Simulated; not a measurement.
# PaGe in the CsCl-type structure

Computed with an electronic-structure code (plane waves, PAW, 500 eV cutoff): r²SCAN, scalar-relativistic, collinear spin, Γ-centred 10×10×10 mesh, 0.05 eV Gaussian smearing. The datasets are the program's generated set soft_2.

```cif
data_structure
_symmetry_space_group_name_H-M 'P 1'
_symmetry_Int_Tables_number 1
_cell_length_a 3.5325
_cell_length_b 3.5325
_cell_length_c 3.5325
_cell_angle_alpha 90.000
_cell_angle_beta 90.000
_cell_angle_gamma 90.000
_cell_volume 44.08
loop_
_atom_site_label
_atom_site_type_symbol
_atom_site_fract_x
_atom_site_fract_y
_atom_site_fract_z
_atom_site_occupancy
Pa1 Pa 0.00000 0.00000 0.00000 1
Ge1 Ge 0.50000 0.50000 0.50000 1
```

The structure was built from a prototype; whether the compound forms in it isn't claimed.

Magnetic state: ferromagnetic, site spin moments Pa 0.65 μB.

The cell above was scaled in volume, its shape and atoms being fixed by the lattice's symmetry. Energies are counted from the cell above.

Cell and atoms are those of this level's equilibrium.

| V (Å³/atom) | ΔE (meV/atom) | P (GPa) | largest moment (μB) |
| --- | --- | --- | --- |
| 21.16 | 14.2 | 3.5 | 0.27 |
| 22.04 | 0.0 | 0.1 | 0.65 |
| 22.48 | 2.7 | -1.9 | 0.68 |
| 22.92 | 10.5 | -3.7 | 0.72 |
| 23.58 | 31.2 | -6.2 | 0.77 |

(1) Can a bulk modulus be trusted from these points?

Answer:

(1) No. The site moments jump between neighbouring points, so the points belong to different magnetic states and not to one curve.

The moment grows with the volume: wider spacing narrows the bands, and exchange then polarises them more fully.

Scalar-relativistic only: spin–orbit splittings of the heavy atoms' levels are missing. The run wasn't fully tested for a lower electronic state. Site moments are of spin, integrated over atomic spheres. The run is a metal.

Cost: 5 of the runs behind this (inputs of 2 atoms) took 13 to 73 s of wall time each (median 19 s), on 2 threads of Arm Neoverse V2. Launch command: `dft run input.yaml --threads 2 --pin off --max-ram 3072MiB --backend cpu --events-out ev --progress --plain --runs-dir out`. The hosts were shared, and the program was a development build.
